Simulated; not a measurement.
The relaxed structure here is a generated cell of TaN: the first start was made by placing the elements on the sites of a structure type, and the end is a slightly distorted rock-salt structure, and this distorted form may be hypothetical. Known forms of TaN include space group No. 225.

A relaxed structure of TaN. Space group P2₁3 (No. 198). Calculation: r2SCAN (plane waves to 500 eV, PAW, scalar-relativistic).

```cif
data_N4Ta4
_chemical_formula_sum 'Ta4 N4'
_space_group_name_H-M_alt 'P213'
_space_group_IT_number 198
_space_group_name_Hall 'P 2ac 2ab 3'
_cell_length_a 4.39704
_cell_length_b 4.39704
_cell_length_c 4.39704
_cell_angle_alpha 90.000
_cell_angle_beta 90.000
_cell_angle_gamma 90.000
loop_
_atom_site_label
_atom_site_type_symbol
_atom_site_symmetry_multiplicity
_atom_site_Wyckoff_symbol
_atom_site_fract_x
_atom_site_fract_y
_atom_site_fract_z
_atom_site_occupancy
Ta1 Ta 4 a 0.23066 0.23066 0.23066 1
N1 N 4 a 0.76858 0.76858 0.76858 1
```

| Quantity | Value |
|---|---|
| Volume per atom | 10.63 Å³ |
| Band gap | zero (metallic) |
| Density of states at the Fermi level | about 0.45 states/eV/atom (0.05 eV Fermi–Dirac broadening, 11×11×11 k-mesh) |
| Shortest distances | N–Ta 2.20 Å; Ta–Ta 3.00 Å; N–N 3.00 Å |
| k-mesh | 11×11×11 |

Band energies at high-symmetry points (eV from the Fermi level; labels of this space group; no spin-orbit coupling), from −5 eV up to about 2 eV:

| point | energies |
|---|---|
| Γ | -4.77 -4.77 -4.63 -4.26 -4.26 -4.26 -3.79 -3.79 -3.79 -1.71 -1.71 -1.71 0.79 0.79 2.01 |
| X | -4.84 -4.84 -4.75 -4.75 -3.71 -3.71 -0.38 -0.38 0.00 0.00 1.43 1.43 |
| M | -0.34 -0.34 0.46 0.46 1.01 1.01 1.82 1.82 2.01 2.01 |
| R | 1.85 1.85 1.85 1.85 |
| X1 | -4.84 -4.84 -4.75 -4.75 -3.71 -3.71 -0.38 -0.38 0.00 0.00 1.43 1.43 |

No spin polarisation in the result.

The run could not lose the symmetry of its start: the end is stationary, and may be a saddle point rather than a minimum.
